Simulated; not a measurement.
**Question.** YPd3 (Cu3Au type, Pm-3m) is relaxed with PBE in a plane-wave PAW code. What lattice parameters of the conventional cell result?

**Answer.** a = 4.128 Å.

The workflow started from a Materials Project entry (that database holds measured and hypothetical structures alike); the Crystallography Open Database files this formula in space group No. 221, but the cells were not matched. Whether it is the stable phase at ambient conditions was not checked. The cell was relaxed with PBE under the symmetry of its start; whether a distortion lowers the energy is not shown. The run is not spin-polarised.

Potentials: the later of the program's two PAW sets.
